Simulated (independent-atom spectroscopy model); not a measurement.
**Data sheet for K₂RhF₆ from an independent-atom model**

Density 3.787 g/cm³ (from a DFT-relaxed cell); formula mass 295 g/mol; mass fractions K 26.5 %, Rh 34.9 %, F 38.6 %.

**Photon attenuation.** Computed as the mass-weighted sum of elemental attenuation coefficients from the Elam tables.

```csv
hν (keV),μ/ρ (cm²/g),half-value layer (mm),photo (%),coherent (%),incoherent (%)
8.048,110.1,0.0166,98.6,1.3,0.1
39,6.314,0.290,94.8,3.1,2.2
59.54,2.061,0.888,88.6,4.7,6.7
96.3,0.6290,2.91,72.5,6.7,20.9
111,0.4617,3.96,65.2,7.0,27.8
122.1,0.3809,4.81,59.8,7.2,33.0
140.5,0.2941,6.22,51.3,7.2,41.5
200,0.1760,10.4,30.5,6.2,63.2
356,0.1060,17.3,9.9,3.4,86.7
661.7,0.07464,24.5,2.9,1.4,95.7
```

**X-ray fluorescence.** Simulated primary fluorescence of a thick homogeneous sample (Sherman equation, xraylib cascade cross sections); no secondary enhancement or detector response. Only a fixed set of main lines is modelled (Kα, Kβ; from Sc Lℓ, Lη, Lα, Lβ1-4,6,15, Lγ1-3; from Gd Mα and Mβ, which are rough), and Siegbahn partners within 80 eV are merged at their weighted mean. Lines under 1 keV or 0.3 % are left out.

Conditions: 40 keV photons, incidence 45°, take-off 45° from the surface.

```csv
energy (keV),assignment,relative intensity,depth (μm)
20.074,Rh Kα2,52.2,130
20.216,Rh Kα1,100.0,130
22.715,"Rh Kβ1,3",32.0,150
23.172,Rh Kβ2,5.4,160
```

The depth is the 1/e sampling depth of each line in this geometry.

**Photoelectron survey.** Peak areas are calculated for a homogeneous solid (computed cross sections, dipole angular factors, TPP-2M paths, tabulated binding energies of the elements, no chemical shifts). The TPP-2M gap parameter is set to 0, which shortens the paths if the solid is an insulator. At this photon energy non-dipole terms are ignored and TPP-2M is extrapolated. Listed are full shells bound by more than 14 eV, with kinetic energy above 150 eV and area above 1 % of the strongest (a doublet is listed only if both partners pass the cuts on binding and kinetic energy, and then whole if its stronger partner passes 1 %); Auger lines and the 2s levels of N, O and F are left out, and shallow levels are bands in real solids.

Conditions: photon energy 2984.3 eV, 54.7° between source and analyser.

```csv
binding energy (eV),assignment,relative intensity
18.3,K 3p,2.8
34.8,K 3s,3.9
47.3,Rh 4p3/2,8.2
50.5,Rh 4p1/2,4.4
81.4,Rh 4s,4.9
294.6,K 2p3/2,17.3
297.3,K 2p1/2,8.9
307.2,Rh 3d5/2,26.5
311.9,Rh 3d3/2,18.6
378.6,K 2s,29.1
496.5,Rh 3p3/2,46.4
521.3,Rh 3p1/2,24.5
628.1,Rh 3s,21.8
685.4,F 1s,100.0
```

**Electron mean free paths.** Computed with TPP-2M (inelastic) and free-atom Dirac partial waves (elastic, transport); the effective attenuation length for overlayers is L = λ(1 − 0.738 ω) with albedo ω = λ/(λ + λ_tr). The TPP-2M gap parameter is set to 0, which shortens the paths if the solid is an insulator. Both formulas are extrapolated above 2 keV.

TPP-2M valence count per formula unit: 53; free-electron plasmon energy 23.8 eV.

```csv
energy (eV),inelastic λ (nm),elastic (nm),transport (nm),albedo,attenuation length (nm)
200,0.716,0.537,1.38,0.342,0.535
300,0.905,0.681,2.12,0.299,0.705
344,0.987,0.738,2.50,0.283,0.781
500,1.27,0.918,3.87,0.247,1.04
700,1.62,1.12,5.95,0.214,1.36
3000,5.06,2.95,47.8,0.096,4.70
10000,13.9,7.35,325,0.041,13.4
```
